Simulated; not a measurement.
Task: Each is relaxed and computed with DFT-r²SCAN with PAW potentials. Which is the only one with a gap?
A. Si2W, MoSi2 or CaC2 type
B. CoSi2, fluorite or antifluorite type
C. SiO2, Pn-3m (Si on 2a, O on 4b)
D. TiSi2, Cmcm (Ti on 4c, Si on 4c, Si on 4c)

Result: C, SiO2, Pn-3m (Si on 2a, O on 4b). SiO2: gap 5.75 eV (indirect); Si2W: metal; TiSi2: metal; CoSi2: metal. Not the usual ambient phases: SiO2, Pn-3m (Si on 2a, O on 4b); TiSi2, Cmcm (the metastable C49 form; the usual one is C54, Fddd). All cells were relaxed under the symmetry of their starts (and spin orders); stability against distortions was not tested throughout. Rows with no word on spin ran without spin polarisation. Scalar-relativistic: spin–orbit coupling is off unless named, which matters more the heavier the elements.

Potentials: the earlier of the program's two PAW sets. The files were generated under PBE; for other functionals the program regenerates the frozen cores, and for LDA and PBEsol the local potential too.
